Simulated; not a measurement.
Input file for the program:

Input:
```yaml
crystal:
  lattice:
    - [-1.6116618279, 1.6116618279, 2.4890757288]
    - [1.6116618279, -1.6116618279, 2.4890757288]
    - [1.6116618279, 1.6116618279, -2.4890757288]
  atoms:
    - { symbol: In, position: [0.0, 0.0, 0.0] }
kpoints:
  mp_grid: { grid: [18, 18, 18] }
hamiltonian:
  xc: r2scan
  dispersion: d4
  pseudopotentials: { paw: { folder: ./paw }, kind: paw }
scf:
  occupations: { method: gaussian, width: 0.1 }
relax:
  f_tol: 0.01
  max_steps: 60
  cell: { stress_tol: 0.008 }
output: { eigenvalues: true }
```

Output (shortened):

```
Pseudopotential: In, paw, valence charge 13
Functional definition: r2SCAN
Crystal: 1 atoms, lattice volume = 25.861 Å³
Basis set: ecut = 500 eV, 641 PW (Γ), exchange–correlation on 100×100×100 points (64 copies of the dense FFT grid, shifted against one another)
Bands: 11, of which v1, the nominal top of the filled ones, is band 7 counted from 1 (6 counted from 0)
Symmetry: 16 space group operations
Space group: I4/mmm (ITA 139), of the structure as read, at distance tolerance 3.0e-5 Å
k-points: 480 of 5832
iter 1 solved again at ethr=3.87e-4 eV; its pass at ethr=3.10e-3 eV (dr2=5.03e-2 eV) is discarded
SCF iter   1: F=—  HF=-5611.971466 eV  |F-HF|=—  |Δ(HF+E_count)|=         —  Δρ=1.45e-2  dr2=5.03e-2  dr2_τ=1.68e-3  ethr=3.87e-4  ⟨swp⟩=1.0  Hψ=43419  notcnv=0
preconditioner: auto → none
SCF iter   2: F=—  HF=-5611.982168 eV  |F-HF|=—  |Δ(HF+E_count)|=   1.07e-2  Δρ=1.02e-2  dr2=2.16e-2  dr2_τ=3.66e-4  ethr=3.87e-4  ⟨swp⟩=2.2  Hψ=7740  notcnv=0
SCF iter   3: F=—  HF=-5611.996369 eV  |F-HF|=—  |Δ(HF+E_count)|=   1.42e-2  Δρ=1.66e-3  dr2=9.27e-4  dr2_τ=2.73e-5  ethr=1.67e-4  ⟨swp⟩=2.9  Hψ=11167  notcnv=0  defer=150
SCF iter   4: F=—  HF=-5611.997028 eV  |F-HF|=—  |Δ(HF+E_count)|=   6.59e-4  Δρ=4.22e-4  dr2=2.78e-5  dr2_τ=5.87e-7  ethr=7.13e-6  ⟨swp⟩=2.0  Hψ=8231  notcnv=0  defer=150
SCF iter   5: F=—  HF=-5611.997063 eV  |F-HF|=—  |Δ(HF+E_count)|=   3.49e-5  Δρ=6.38e-5  dr2=6.26e-7  dr2_τ=4.14e-8  ethr=2.14e-7  ⟨swp⟩=2.0  Hψ=8246  notcnv=0  defer=150
SCF iter   6: F=-5611.997065 eV  HF=-5611.997065 eV  |F-HF|=6.70e-8  |Δ(HF+E_count)|=   2.51e-6  Δρ=1.13e-5  dr2=3.15e-8  dr2_τ=3.94e-10  ethr=7.69e-10  ⟨swp⟩=7.7  Hψ=28384  notcnv=0
SCF 1 converged in 6 iterations: F = -5611.997065 eV  dr2 = 3.15e-8
relax step   1: F+E_penalty+E_count = -5611.99706514 eV  Δ(F+E_penalty+E_count) = +0.000e0 eV  max|allowed force component| = 0.000e0 eV/Å  Δτ_max = 0.0000 Å  P = -0.090 GPa  Ω = 25.861 Å³  (6 SCF iters, dr2 threshold 1.00e-7 eV, accepted)
Crystal: 1 atoms, lattice volume = 25.807 Å³
iter 1 solved again at ethr=1.13e-7 eV; its pass at ethr=3.10e-3 eV (dr2=1.47e-5 eV) is discarded
SCF iter   1: F=—  HF=-5611.997023 eV  |F-HF|=—  |Δ(HF+E_count)|=         —  Δρ=2.68e-4  dr2=2.45e-5  dr2_τ=1.44e-4  ethr=1.13e-7  ⟨swp⟩=3.9  Hψ=47438  notcnv=0
preconditioner: auto → none
SCF iter   2: F=—  HF=-5611.997467 eV  |F-HF|=—  |Δ(HF+E_count)|=   4.44e-4  Δρ=9.56e-5  dr2=1.10e-6  dr2_τ=4.74e-8  ethr=1.13e-7  ⟨swp⟩=2.4  Hψ=8637  notcnv=0
SCF iter   3: F=—  HF=-5611.997469 eV  |F-HF|=—  |Δ(HF+E_count)|=   1.42e-6  Δρ=5.51e-5  dr2=3.72e-7  dr2_τ=1.19e-8  ethr=7.69e-10  ⟨swp⟩=6.9  Hψ=29308  notcnv=0
SCF iter   4: F=-5611.997469 eV  HF=-5611.997469 eV  |F-HF|=1.54e-9  |Δ(HF+E_count)|=   5.89e-7  Δρ=2.74e-6  dr2=2.21e-9  dr2_τ=2.57e-11  ethr=7.69e-10  ⟨swp⟩=3.0  Hψ=20295  notcnv=0
SCF 2 converged in 4 iterations: F = -5611.997469 eV  dr2 = 2.21e-9
relax step   2: F+E_penalty+E_count = -5611.99746921 eV  Δ(F+E_penalty+E_count) = -4.041e-4 eV  max|allowed force component| = 0.000e0 eV/Å  Δτ_max = 0.0000 Å  P = +0.002 GPa  Ω = 25.807 Å³  energy of the carried Pulay correction = +3.369e-6 eV  (4 SCF iters, …
Crystal: 1 atoms, lattice volume = 25.861 Å³
Basis set: ecut = 500 eV, 657 PW (Γ), exchange–correlation on 100×100×100 points (64 copies of the dense FFT grid, shifted against one another)
iter 1 solved again at ethr=4.79e-7 eV; its pass at ethr=3.10e-3 eV (dr2=6.22e-5 eV) is discarded
SCF iter   1: F=—  HF=-5611.996770 eV  |F-HF|=—  |Δ(HF+E_count)|=         —  Δρ=4.01e-4  dr2=5.66e-5  dr2_τ=2.56e-4  ethr=4.79e-7  ⟨swp⟩=3.0  Hψ=48407  notcnv=0
preconditioner: auto → none
SCF iter   2: F=—  HF=-5611.997565 eV  |F-HF|=—  |Δ(HF+E_count)|=   7.95e-4  Δρ=1.27e-4  dr2=2.10e-6  dr2_τ=1.10e-7  ethr=4.35e-7  ⟨swp⟩=2.0  Hψ=8209  notcnv=0
SCF iter   3: F=—  HF=-5611.997568 eV  |F-HF|=—  |Δ(HF+E_count)|=   3.12e-6  Δρ=7.41e-5  dr2=7.37e-7  dr2_τ=2.15e-8  ethr=7.69e-10  ⟨swp⟩=7.0  Hψ=29216  notcnv=0
SCF iter   4: F=-5611.997569 eV  HF=-5611.997569 eV  |F-HF|=6.91e-9  |Δ(HF+E_count)|=   1.44e-6  Δρ=8.88e-6  dr2=1.87e-8  dr2_τ=3.61e-10  ethr=7.69e-10  ⟨swp⟩=3.4  Hψ=22458  notcnv=0
SCF 3 converged in 4 iterations: F = -5611.997569 eV  dr2 = 1.87e-8
relax step   3: F+E_penalty+E_count = -5611.99756937 eV  Δ(F+E_penalty+E_count) = -1.002e-4 eV  max|allowed force component| = 0.000e0 eV/Å  Δτ_max = 0.0000 Å  P = -0.073 GPa  Ω = 25.861 Å³  energy of the carried Pulay correction = +4.507e-7 eV  (4 SCF iters, …
Crystal: 1 atoms, lattice volume = 25.796 Å³
iter 1 solved again at ethr=1.71e-8 eV; its pass at ethr=3.10e-3 eV (dr2=2.22e-6 eV) is discarded
SCF iter   1: F=—  HF=-5611.997454 eV  |F-HF|=—  |Δ(HF+E_count)|=         —  Δρ=1.04e-4  dr2=3.76e-6  dr2_τ=3.62e-5  ethr=1.71e-8  ⟨swp⟩=3.2  Hψ=46630  notcnv=0
preconditioner: auto → none
SCF iter   2: F=—  HF=-5611.997600 eV  |F-HF|=—  |Δ(HF+E_count)|=   1.45e-4  Δρ=5.52e-5  dr2=4.30e-7  dr2_τ=8.75e-9  ethr=1.71e-8  ⟨swp⟩=2.4  Hψ=8666  notcnv=0
SCF iter   3: F=—  HF=-5611.997600 eV  |F-HF|=—  |Δ(HF+E_count)|=   4.06e-7  Δρ=3.21e-5  dr2=1.54e-7  dr2_τ=2.88e-9  ethr=4.66e-10  ⟨swp⟩=6.7  Hψ=28654  notcnv=0
SCF iter   4: F=-5611.997600 eV  HF=-5611.997600 eV  |F-HF|=9.90e-10  |Δ(HF+E_count)|=   2.14e-7  Δρ=3.42e-6  dr2=3.53e-9  dr2_τ=8.55e-11  ethr=4.66e-10  ⟨swp⟩=5.9  Hψ=25582  notcnv=0
SCF 4 converged in 4 iterations: F = -5611.997600 eV  dr2 = 3.53e-9
relax step   4: F+E_penalty+E_count = -5611.99760045 eV  Δ(F+E_penalty+E_count) = -3.108e-5 eV  max|allowed force component| = 0.000e0 eV/Å  Δτ_max = 0.0000 Å  P = +0.033 GPa  Ω = 25.796 Å³  energy of the carried Pulay correction = +4.192e-6 eV  (4 SCF iters, …
Crystal: 1 atoms, lattice volume = 25.817 Å³
iter 1 solved again at ethr=4.60e-10 eV; its pass at ethr=3.10e-3 eV (dr2=5.98e-8 eV) is discarded
SCF iter   1: F=—  HF=-5611.997591 eV  |F-HF|=—  |Δ(HF+E_count)|=         —  Δρ=1.96e-5  dr2=1.28e-7  dr2_τ=2.55e-6  ethr=4.60e-10  ⟨swp⟩=3.0  Hψ=47408  notcnv=0
preconditioner: auto → none
SCF iter   2: F=—  HF=-5611.997601 eV  |F-HF|=—  |Δ(HF+E_count)|=   1.07e-5  Δρ=1.48e-5  dr2=2.71e-8  dr2_τ=4.04e-10  ethr=4.60e-10  ⟨swp⟩=2.4  Hψ=8732  notcnv=0
SCF iter   3: F=—  HF=-5611.997601 eV  |F-HF|=—  |Δ(HF+E_count)|=   1.96e-8  Δρ=6.94e-6  dr2=6.48e-9  dr2_τ=1.70e-10  ethr=2.09e-10  ⟨swp⟩=2.0  Hψ=5955  notcnv=0
SCF iter   4: F=-5611.997601 eV  HF=-5611.997601 eV  |F-HF|=3.00e-11  |Δ(HF+E_count)|=   6.81e-9  Δρ=3.86e-7  dr2=4.31e-11  dr2_τ=2.07e-12  ethr=2.86e-11  ⟨swp⟩=4.7  Hψ=16510  notcnv=0
SCF 5 converged in 4 iterations: F = -5611.997601 eV  dr2 = 4.31e-11
relax step   5: F+E_penalty+E_count = -5611.99760131 eV  Δ(F+E_penalty+E_count) = -8.615e-7 eV  max|allowed force component| = 0.000e0 eV/Å  Δτ_max = 0.0000 Å  P = -0.005 GPa  Ω = 25.817 Å³  energy of the carried Pulay correction = +2.945e-6 eV  (4 SCF iters, …
Crystal: 1 atoms, lattice volume = 25.817 Å³
iter 1 solved again at ethr=8.97e-9 eV; its pass at ethr=3.10e-3 eV (dr2=1.17e-6 eV) is discarded
SCF iter   1: F=—  HF=-5611.997215 eV  |F-HF|=—  |Δ(HF+E_count)|=         —  Δρ=2.78e-4  dr2=3.56e-7  dr2_τ=9.91e-9  ethr=8.97e-9  ⟨swp⟩=3.3  Hψ=51354  notcnv=0
preconditioner: auto → none
SCF iter   2: F=—  HF=-5611.997496 eV  |F-HF|=—  |Δ(HF+E_count)|=   2.81e-4  Δρ=1.39e-4  dr2=8.69e-8  dr2_τ=8.48e-7  ethr=2.74e-9  ⟨swp⟩=2.4  Hψ=8169  notcnv=0
SCF iter   3: F=—  HF=-5611.997600 eV  |F-HF|=—  |Δ(HF+E_count)|=   1.03e-4  Δρ=3.87e-6  dr2=9.54e-10  dr2_τ=3.82e-10  ethr=6.69e-10  ⟨swp⟩=2.0  Hψ=8328  notcnv=0
SCF iter   4: F=—  HF=-5611.997600 eV  |F-HF|=—  |Δ(HF+E_count)|=   5.05e-8  Δρ=1.12e-6  dr2=2.04e-10  dr2_τ=1.36e-11  ethr=7.34e-12  ⟨swp⟩=2.0  Hψ=8423  notcnv=0
SCF iter   5: F=—  HF=-5611.997600 eV  |F-HF|=—  |Δ(HF+E_count)|=   1.80e-9  Δρ=1.84e-7  dr2=5.85e-12  dr2_τ=2.37e-13  ethr=1.57e-12  ⟨swp⟩=2.0  Hψ=8370  notcnv=0
SCF iter   6: F=-5611.997600 eV  HF=-5611.997600 eV  |F-HF|=6.37e-12  |Δ(HF+E_count)|=  5.82e-11  Δρ=3.71e-8  dr2=1.36e-13  dr2_τ=7.76e-15  ethr=1.00e-12  ⟨swp⟩=3.6  Hψ=22216  notcnv=0
SCF 6 converged in 6 iterations: F = -5611.997600 eV  dr2 = 1.36e-13
relax step   6: F+E_penalty+E_count = -5611.99759964 eV  Δ(F+E_penalty+E_count) = +1.668e-6 eV  max|allowed force component| = 0.000e0 eV/Å  Δτ_max = 0.0000 Å  P = -0.005 GPa  Ω = 25.817 Å³  stress off target by 6.01e-3 GPa  SCF on the basis re-selected at …
basis re-selected at this cell: Δ(F+E_penalty+E_count) = +1.668e-6 eV, ΔP =  0.000 GPa vs the last step
SCF converged after 6 iterations
Free energy (F): -5611.997600 eV
Harris-Foulkes:  -5611.997600 eV  (|F-HF|=6.37e-12)
Internal energy: -5611.996119 eV  (E = F + TS)
E sigma→0 (E₀):  -5611.996859 eV
Entropy (-TS):   -0.001480 eV (-1.480 meV/atom)
Fermi energy:    10.487920 eV
--- Per-component energies (eV) ---
  E_band       = -27.563497
  E_kinetic    = 216.421295
  E_local      = -1005.806397  (includes V_loc(G=0)·N_el)
  E_nonlocal   = 326.927154
  E_hartree    = 403.422386
  E_xc         = -132.363642
  E_vxc        = -95.935647  (∫ρ·V_xc dr)
  E_paw        = -4232.691220  (= ΣΔE_a)
  E_vpaw       = -282.879061  (= ΣTr[D̂ρ^β])
  E_aug_tail   = -0.000080  (compensation charges beyond the density's cutoff)
  E_vtau       = 6.864463  (kinetic-family band-sum trace: ∫τ·v_τ [+ j·A + Jᵃ·Aᵃ] dr)
  E_ewald      = -1188.754471
  E_disp       = -0.116693  (pairwise vdW)
  E_core_change = 0.965550  (= ΣΔE_core)
  E_smearing   = -0.001480  (= −TS)
  E_closure    = 0.000000  (closes the sum)
  Σ components = -5611.997600   (vs F -5611.997600, Δ=0.00e0)
  [band-id]    e_kinetic+e_local+e_nonlocal+2·e_hartree+e_vxc+e_vpaw+e_augmentation_tail+e_vtau = -27.563500   (vs E_band -27.563497, Δ=-3.39e-6)
--- Forces (eV/Å), atoms counted from 1 ---
  atom   1  In     0.00000000     0.00000000     0.00000000
  max |Σ_I F_I| component: 0.0 eV/Å
--- Stress (GPa, compression-positive) ---
       -0.006005       0.000000       0.000000
        0.000000      -0.006005       0.000000
        0.000000       0.000000      -0.002565
  P = ⅓ Tr σ = -0.0049 GPa (-0.049 kbar)
--- Band table (eV; the first three rows and the last of 480) ---
  k-point 0: bands = ["-4.9127", "-4.7486", "-4.7486", "-4.7073", "-4.5427", "0.3470", "21.7533", "21.7533", "22.0410", "22.6932", "25.0810"]
  k-point 1: bands = ["-4.8967", "-4.7570", "-4.7411", "-4.7022", "-4.5498", "0.4494", "21.0235", "21.3391", "21.3872", "22.1864", "25.9041"]
  k-point 2: bands = ["-4.8503", "-4.7810", "-4.7191", "-4.6899", "-4.5696", "0.7580", "19.6895", "20.0579", "20.5492", "21.2886", "26.3001"]
  k-point 479: bands = ["-5.0913", "-4.9451", "-4.4465", "-4.4243", "-4.4243", "7.1815", "7.3719", "15.8059", "15.8059", "19.2181", "19.7971"]
--- Relaxed structure (5 steps of the walk, 5 accepted, 1 SCFs on fresh bases) ---
  F+E_penalty+E_count = -5611.99759964 eV   max|allowed force component| = 0.000e0 eV/Å   (the final SCF, on the basis selected at the relaxed cell)
  cell:  # Å, volume = 25.8172 Å³
    - [-1.6030822121029835, 1.6030822121029835, 2.51152840035404]
    - [1.6030822121029835, -1.6030822121029835, 2.51152840035404]
    - [1.6030822121029835, 1.6030822121029835, -2.51152840035404]
  atoms:
    - { symbol: In, position: [0.0, 0.0, 0.0] }
```

Cost: about 90 core-seconds (a rough figure) on shared cores.

The r²SCAN+D4 relaxation kept the symmetry of its start. The pairwise dispersion correction was not fitted to metals. Scalar-relativistic: spin–orbit coupling is off unless named, which matters more the heavier the elements.

Potentials: the earlier of the program's two PAW sets. The files were generated under PBE; for other functionals the program regenerates the frozen cores, and for LDA and PBEsol the local potential too.

The program is a plane-wave DFT code.
